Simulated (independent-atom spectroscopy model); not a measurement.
**Electron backscattering and penetration of Er₃Co**

Material: Er₃Co, density 9.607 g/cm³ (from a DFT-relaxed cell). Monte Carlo simulation with 6000 electron tracks, free-atom Dirac elastic cross sections and the Joy-Luo stopping power; no straggling, secondaries or channelling.

Input settings:

```yaml
task: "sem"
elements: ["Er", "Co"]
counts: [3, 1]
density: 9.607   # g/cm^3
beam_energy: [10, 15, 30]   # keV
tilt: 0   # deg
```

Beam tilt 0° from the normal.

```
beam (keV)  backscatter coefficient  mean exit energy / beam energy  depth holding 99 % of tracks (nm)  median deposition depth (nm)  radius holding 90 % of exits (nm)
        10                     0.43                            0.75                                350                           100                                180
        15                     0.44                            0.76                                650                           180                                330
        30                     0.46                            0.76                               1900                           550                               1000
```

Run: 1.8 s of CPU time on 1 thread of Intel(R) Xeon(R) Processor @ 2.60GHz (shared host), peak memory 0.87 GiB.
